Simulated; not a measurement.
Input:

Input:
```yaml
crystal:
  lattice:
    - [2.7204081389, -4.0653972299, 0.0]
    - [2.7204081389, 4.0653972299, 0.0]
    - [0.0, 0.0, 7.1472070692]
  atoms:
    - { symbol: Tl, position: [0.0, 0.0, 0.5] }
    - { symbol: Tl, position: [0.0, 0.0, 0.0] }
    - { symbol: P, position: [0.6468085201, 0.3531914799, 0.25] }
    - { symbol: P, position: [0.3531914799, 0.6468085201, 0.75] }
    - { symbol: O, position: [0.2572083651, 0.7427916349, 0.5656492694] }
    - { symbol: O, position: [0.7427916349, 0.2572083651, 0.4343507306] }
    - { symbol: O, position: [0.7427916349, 0.2572083651, 0.0656492694] }
    - { symbol: O, position: [0.2572083651, 0.7427916349, 0.9343507306] }
    - { symbol: O, position: [0.7007555173, 0.7675998217, 0.75] }
    - { symbol: O, position: [0.2992444827, 0.2324001783, 0.25] }
    - { symbol: O, position: [0.7675998217, 0.7007555173, 0.25] }
    - { symbol: O, position: [0.2324001783, 0.2992444827, 0.75] }
kpoints:
  mp_grid: { grid: [6, 6, 4] }
  band_path:
    path:
      - [[0.0, 0.0, 0.0], [-0.5, 0.5, 0.0], [-0.3619443466, 0.6380556534, 0.0]]  # Γ-Y-C_0
      - [[0.3619443466, 0.3619443466, 0.0], [0.0, 0.0, 0.0], [0.0, 0.0, 0.5], [0.3619443466, 0.3619443466, 0.5]]  # Σ_0-Γ-Z-A_0
      - [[-0.3619443466, 0.6380556534, 0.5], [-0.5, 0.5, 0.5], [-0.5, 0.5, 0.0]]  # E_0-T-Y
      - [[0.0, 0.0, 0.0], [0.0, 0.5, 0.0], [0.0, 0.5, 0.5], [0.0, 0.0, 0.5], [-0.5, 0.5, 0.5]]  # Γ-S-R-Z-T
      - [VBM, CBM]
    npoints: 10
basis: { xc_grid: 2 }
hamiltonian:
  xc: pbesol
  pseudopotentials: { kind: paw }
scf:
  n_extra_bands: 24
  convergence: { dr2_threshold: 0.0000000001 }
  occupations: { method: fixed }
checkpoint: { write: static.run }
output:
  forces: true
  stress: true
  eigenvalues: true
  cutoff_correction: 700 eV
  dos:
    e_range: [-15.0, 12.0]
    de: 0.05
    nscf_kmesh: { grid: [9, 9, 6] }
    projected: { site_lists: { cell: [O, P, Tl] } }
```

Output (shortened):

```
Pseudopotential: Tl, paw, valence charge 13
Pseudopotential: P, paw, valence charge 5
Pseudopotential: O, paw, valence charge 6
Functional definition: PBEsol
Crystal: 12 atoms, lattice volume = 158.090 Å³
Basis set: ecut = 420 eV, 3091 PW (Γ), exchange–correlation on 72×72×96 points (8 copies of the dense FFT grid, shifted against one another)
Bands: 66, of which v1, the nominal top of the filled ones, is band 42 counted from 1 (41 counted from 0)
Symmetry: 8 space group operations
Space group: Cmcm (ITA 63), of the structure as read, at distance tolerance 5.4e-5 Å
k-points: 39 of 144
SCF iter   1: F=—  HF=-28557.678062 eV  |F-HF|=—  |Δ(HF+E_count)|=         —  Δρ=1.22e-2  dr2=1.72e-1  ethr=1.77e-3  ⟨swp⟩=5.0  Hψ=10126  notcnv=0  defer=857
preconditioner: auto → Resta (q_TF=auto, 2.455 Å⁻¹)
SCF iter   2: F=—  HF=-28557.630609 eV  |F-HF|=—  |Δ(HF+E_count)|=   4.75e-2  Δρ=2.22e-3  dr2=4.33e-3  ethr=2.05e-4  ⟨swp⟩=2.5  Hψ=4149  notcnv=0  defer=858
SCF iter   3: F=—  HF=-28557.630072 eV  |F-HF|=—  |Δ(HF+E_count)|=   5.37e-4  Δρ=1.03e-3  dr2=1.13e-3  ethr=5.16e-6  ⟨swp⟩=3.0  Hψ=3274  notcnv=0  defer=858
SCF iter   4: F=—  HF=-28557.630318 eV  |F-HF|=—  |Δ(HF+E_count)|=   2.46e-4  Δρ=5.52e-4  dr2=3.81e-4  ethr=1.34e-6  ⟨swp⟩=2.9  Hψ=3468  notcnv=0  defer=853
SCF iter   5: F=—  HF=-28557.630300 eV  |F-HF|=—  |Δ(HF+E_count)|=   1.78e-5  Δρ=1.42e-4  dr2=2.95e-5  ethr=4.54e-7  ⟨swp⟩=2.6  Hψ=3153  notcnv=0  defer=834
SCF iter   6: F=—  HF=-28557.630258 eV  |F-HF|=—  |Δ(HF+E_count)|=   4.27e-5  Δρ=3.58e-5  dr2=2.64e-6  ethr=3.52e-8  ⟨swp⟩=2.3  Hψ=3004  notcnv=0  defer=834
SCF iter   7: F=—  HF=-28557.630261 eV  |F-HF|=—  |Δ(HF+E_count)|=   3.32e-6  Δρ=8.18e-6  dr2=1.11e-7  ethr=3.14e-9  ⟨swp⟩=2.0  Hψ=3751  notcnv=0  defer=835
SCF iter   8: F=—  HF=-28557.630261 eV  |F-HF|=—  |Δ(HF+E_count)|=   2.57e-7  Δρ=1.75e-6  dr2=7.61e-9  ethr=1.33e-10  ⟨swp⟩=2.1  Hψ=3438  notcnv=0  defer=836
SCF iter  10: F=-28557.630261 eV  HF=-28557.630261 eV  |F-HF|=3.64e-11  |Δ(HF+E_count)|=  8.48e-10  Δρ=1.15e-7  dr2=2.54e-11  ethr=1.00e-12  ⟨swp⟩=18.5  Hψ=20388  notcnv=0
SCF 1 converged in 10 iterations: F = -28557.630261 eV  dr2 = 2.54e-11
NSCF: frozen V_eff on 52 k-points
NSCF: frozen V_eff on 52 k-points
NSCF: frozen V_eff on 52 k-points
NSCF: frozen V_eff on 19 k-points
NSCF: frozen V_eff on 10 k-points
NSCF: frozen V_eff on 10 k-points
NSCF: frozen V_eff on 10 k-points
NSCF: frozen V_eff on 5 k-points
NSCF: frozen V_eff on 5 k-points
NSCF: frozen V_eff on 125 k-points
NSCF: frozen V_eff on 100 k-points
SCF converged after 10 iterations
Free energy (F): -28557.630261 eV
Harris-Foulkes:  -28557.630261 eV  (|F-HF|=3.64e-11)
Internal energy: -28557.630261 eV  (E = F + TS)
E sigma→0 (E₀):  -28557.630261 eV
Estimated correction to a cutoff of 700 eV: -0.059790 eV
Fermi energy:    5.564021 eV
--- Per-component energies (eV) ---
  E_band       = -188.132395
  E_kinetic    = 2249.030888
  E_local      = -5426.992473  (includes V_loc(G=0)·N_el)
  E_nonlocal   = 1092.594512
  E_hartree    = 1966.232410
  E_xc         = -1154.888433
  E_vxc        = -1145.453531  (∫ρ·V_xc dr)
  E_paw        = -22389.686355  (= ΣΔE_a)
  E_vpaw       = -889.796521  (= ΣTr[D̂ρ^β])
  E_aug_tail   = 0.019776  (compensation charges beyond the density's cutoff)
  E_ewald      = -4894.391609
  E_core_change = 0.451025  (= ΣΔE_core)
  E_smearing   =  0.000000  (= −TS)
  E_closure    = 0.000000  (closes the sum)
  Σ components = -28557.630261   (vs F -28557.630261, Δ=0.00e0)
  [band-id]    e_kinetic+e_local+e_nonlocal+2·e_hartree+e_vxc+e_vpaw+e_augmentation_tail = -188.132531   (vs E_band -188.132395, Δ=-1.36e-4)
--- Forces (eV/Å), atoms counted from 1 ---
  atom   1  Tl     0.00000000     0.00000000     0.00000000
  atom   2  Tl     0.00000000     0.00000000     0.00000000
  atom   3  P      0.00000000    -0.00028000     0.00000000
  atom   4  P      0.00000000     0.00028000     0.00000000
  atom   5  O      0.00000000    -0.00001513     0.00003892
  atom   6  O      0.00000000     0.00001513    -0.00003892
  atom   7  O      0.00000000     0.00001513     0.00003892
  atom   8  O      0.00000000    -0.00001513    -0.00003892
  atom   9  O      0.00010881    -0.00004434     0.00000000
  atom  10  O     -0.00010881     0.00004434     0.00000000
  atom  11  O      0.00010881     0.00004434     0.00000000
  atom  12  O     -0.00010881    -0.00004434     0.00000000
  max |Σ_I F_I| component: 5.20e-18 eV/Å
--- Stress (GPa, compression-positive) ---
        0.005423       0.000000       0.000000
        0.000000       0.013927       0.000000
        0.000000       0.000000      -0.014952
  P = ⅓ Tr σ = 0.0015 GPa (0.015 kbar)
--- Band table (eV; the first three rows and the last of 39) ---
  k-point 0: bands = ["-15.0525", "-14.7592", "-12.6531", "-12.4391", "-12.3319", "-12.3060", "-12.1996", "-12.1248", "-4.8867", "-4.7815", "-4.5813", "-4.4628", "-4.3539", "-4.2590", "-4.1619", "-4.0792", "-4.0487", "-3.9678", "-3.2505", "-2.6483", …
  k-point 1: bands = ["-15.0141", "-14.8077", "-12.5938", "-12.4237", "-12.3479", "-12.3422", "-12.1998", "-12.1398", "-4.7662", "-4.7392", "-4.5894", "-4.4142", "-4.3363", "-4.2315", "-4.1814", "-4.1421", "-4.1024", "-4.0653", "-3.2450", "-2.8743", …
  k-point 2: bands = ["-14.9158", "-14.9158", "-12.4597", "-12.4597", "-12.3861", "-12.3861", "-12.1742", "-12.1742", "-4.6560", "-4.6560", "-4.4412", "-4.4412", "-4.3259", "-4.3259", "-4.1949", "-4.1949", "-4.1609", "-4.1609", "-3.1507", "-3.1507", …
  k-point 38: bands = ["-14.7769", "-14.7769", "-12.4443", "-12.4443", "-12.4107", "-12.4107", "-12.4054", "-12.4054", "-5.0564", "-5.0564", "-4.3079", "-4.3079", "-4.1978", "-4.1978", "-4.1843", "-4.1843", "-4.1110", "-4.1110", "-2.1131", "-2.1131", …
```

Cost: about 3 core-minutes (a rough figure) on shared cores.

The workflow started from a Materials Project entry (that database holds measured and hypothetical structures alike); the Crystallography Open Database files this formula in space group No. 63, but the cells were not matched. Whether it is the stable phase at ambient conditions was not checked. Symmetry was held in the PBEsol relaxation; its stability against distortions is not shown here. Scalar-relativistic: spin–orbit coupling is off unless named, which matters more the heavier the elements.

Potentials: the later of the program's two PAW sets.

The program is a plane-wave DFT code.
